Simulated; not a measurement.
AlAs (wurtzite, P6_3mc), the unnamed program at the PBE level (PAW). The conduction-band minimum lies on the L–M line, 26 % of the way from L, with 6 equivalent valleys. Second derivatives d²E/dk² of the lowest band at one valley (eV·Å²), along Cartesian directions:

```json
[
 {"direction": "[100]", "d²E/dk²": "33.55"},
 {"direction": "[010]", "d²E/dk²": "2.806"},
 {"direction": "[001]", "d²E/dk²": "39.65"},
 {"direction": "[110]", "d²E/dk²": "18.20"},
 {"direction": "[101]", "d²E/dk²": "36.65"},
 {"direction": "[011]", "d²E/dk²": "21.22"}
]
```

Problem. Find the principal effective masses, the density-of-states mass and the conductivity mass.

Solution. Off-diagonal terms follow from H_xy = H[110] − (H_xx + H_yy)/2, and m*/mₑ = 7.620 eV·Å² over each eigenvalue: 0.19, 0.23, 2.7. One valley's DOS mass (m₁m₂m₃)^(1/3) = 0.49, conductivity mass 3/(Σ 1/mᵢ) = 0.30 mₑ.

Problem. What effective density of states Nc follows at 300 K for parabolic valleys?

Solution. Nc = 2.509e19 × 6 × (0.49)^(3/2) ≈ 5.2e19 cm⁻³.

The first step of the workflow began from a Materials Project structure, measured or hypothetical; the Crystallography Open Database copy checked does not list it. It is not the phase usual at ambient conditions (space group No. 216). The cell was relaxed with PBE under the symmetry of its start; whether a distortion lowers the energy is not shown. Spin–orbit coupling is left out wherever it is not named.

Potentials: the later of the program's two PAW sets.

Edges and masses are those of Kohn–Sham bands, whose gap is no quasiparticle gap.
